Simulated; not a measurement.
hypothetical WGe2 (fluorite type, space group Fm-3m)

```xyz
3
Lattice="0.0000 3.0245 3.0245 3.0245 0.0000 3.0245 3.0245 3.0245 0.0000" Properties=species:S:1:pos:R:3 pbc="T T T"
W      0.0000     0.0000     0.0000
Ge     1.5122     1.5122     1.5122
Ge     4.5367     4.5367     4.5367
```

Tetragonal (Bain) path: ratio = (stretch along [001]) / (stretch normal to [001]), with the cubic cell at 1. The volume and, as far as symmetry lets them, the atoms relax at each ratio.

Method: PBEsol (plane waves to 420 eV, PAW, scalar-relativistic). Energies are extrapolated to zero smearing. Stress and pressure are positive under compression. Meshes differ from point to point; differences under 0.01 eV/atom mean nothing. k meshes: 13×13×13, 14×14×14, 15×15×15. σ∥ − σ⊥ is the stress along the axis minus that across it. Spin-orbit coupling is left out, though W is heavy. The PAW data are the program's earlier set. WGe2 is run without spin polarisation. WGe2 was placed on the fluorite prototype; in this space group it isn't among the measured cells at hand, so it is a hypothetical phase, unless it forms under other conditions. WGe2 was relaxed with its symmetry unable to fall. ΔE is measured from the cubic cell at ratio 1.

### Question
What ΔE (eV/atom) and σ∥ − σ⊥ (GPa) does the calculation give at ratio = 0.660, 0.694, 0.707, 0.729, 0.866?

### Answer
| ratio | ΔE (eV/atom) | σ∥ − σ⊥ (GPa) |
|---|---|---|
| 0.660 | 0.40 | 41.7 |
| 0.694 | 0.26 | 33.1 |
| 0.707 | 0.21 | 29.6 |
| 0.729 | 0.15 | 23.7 |
| 0.866 | 0.01 | 2.6 |

(Under strain, the slope of the energy per volume gives the stress and its curvature an elastic modulus.)
